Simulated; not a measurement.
TiPbO3:
```
TiPbO3
1.0
    3.85512     0.00000     0.00000
    0.00000     3.85512     0.00000
    0.00000     0.00000     4.05384
Ti Pb O
1 1 3
Cartesian
  1.92756   1.92756   2.32059
  0.00000   0.00000   0.43084
  0.00000   1.92756   2.02752
  1.92756   0.00000   2.02752
  1.92756   1.92756   0.04534
```

Relaxed with LDA. Special points in fractions of this cell's reciprocal vectors: Γ (0.000, 0.000, 0.000); X (0.000, 0.500, 0.000); M (0.500, 0.500, 0.000); Z (0.000, 0.000, 0.500); R (0.000, 0.500, 0.500); A (0.500, 0.500, 0.500).

Q: List the band energies nearest the valence-band maximum at these points for LDA (plane waves, PAW).

A: In eV from the valence-band maximum; about four levels below and three above (degenerate sets whole), none deeper than 8.9 eV; points with the same levels are listed once.

```
k                          below                above
-  -----------------------------  -------------------
Γ        -2.05 -1.74 -1.56 -1.56       1.57 2.55 2.55
X         -2.28 -2.14 -1.70 0.00       2.66 2.91 3.25
M  -3.05 -3.05 -2.21 -1.78 -0.66       3.27 3.36 3.36
Z        -2.22 -1.37 -1.37 -0.36  1.57 2.66 3.57 3.57
R        -3.17 -2.14 -1.22 -0.86       3.06 3.61 3.75
A        -4.34 -0.82 -0.82 -0.69       3.44 3.44 3.72
```

Space group P4mm. The LDA relaxation kept the symmetry of its start; phonons on a q-mesh show no instability. The run is not spin-polarised. Scalar-relativistic: spin–orbit coupling is off unless named, which matters more the heavier the elements.

Potentials: the earlier of the program's two PAW sets. The files were generated under PBE; for other functionals the program regenerates the frozen cores, and for LDA and PBEsol the local potential too.
